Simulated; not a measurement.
KLaS2 in space group R-3m (No. 166; S on 6c, La on 3b, K on 3a) at seven volumes, PBE (plane waves, PAW), shape and atoms relaxed at each. One row is withheld.

```csv
V (Å³/atom),P (GPa),gap on the k-mesh (eV)
26.815,4.26,2.54
27.700,?,?
28.584,1.19,2.65
29.468,0.00,2.69
30.352,-1.01,2.73
31.236,-1.86,2.77
32.120,-2.57,2.80
```

Question: Fit the shown pressures and predict the withheld one.

Answer: P = (3/2)B₀(x^(7/2) − x^(5/2))[1 + (3/4)(B′ − 4)(x − 1)] with x = (V₀/V)^(2/3). Least squares on the six rows gives V₀ = 29.467 Å³/atom, B₀ = 36.4 GPa, B′ = 4.59. At V = 27.700, x = 1.0421 and P = 2.59 GPa. The run itself gave 2.58 GPa.

Question: Do the same for the gap.

Answer: A parabola in y = ln(V/V₀) gives E_g = 2.69 + (1.4)y + (-2)y² eV; at y = -0.0618 that is 2.60 eV. The run gave 2.60 eV.

The workflow started from an entry of the Crystallography Open Database (COD, 300 K). Whether it is the stable phase at ambient conditions was not checked. The cell was relaxed with PBE under the symmetry of its start; whether a distortion lowers the energy is not shown. Scalar-relativistic: spin–orbit coupling is off unless named, which matters more the heavier the elements.

Potentials: the later of the program's two PAW sets.
